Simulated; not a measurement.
Problem. P$_{2}$Ru in space group Pnnm (No. 58; Ru on 2a, P on 4g) is relaxed with PBE in a plane-wave PAW code. What lattice parameters of the conventional cell result?

Solution. a = 5.140 Å, b = 5.922 Å, c = 2.900 Å.

Problem. Give the free coordinates with the occupied sites.

Solution. In one choice of origin and axes:

```tsv
atom	site	symmetry	x	y	z
Ru	2a	..2/m	0.0000	0.0000	0.0000
P	4g	..m	0.1624	0.3725	0.0000
```

Problem. Is it a metal or does it have a gap at this level?

Solution. A gap of 0.49 eV, indirect.

The workflow started from an entry of the Crystallography Open Database (COD). Its standing as an ambient phase is unchecked. The PBE relaxation kept the symmetry of its start; its stability against distortions is not shown here. The run is not spin-polarised. Spin–orbit coupling is left out wherever it is not named.

Potentials: the later of the program's two PAW sets.
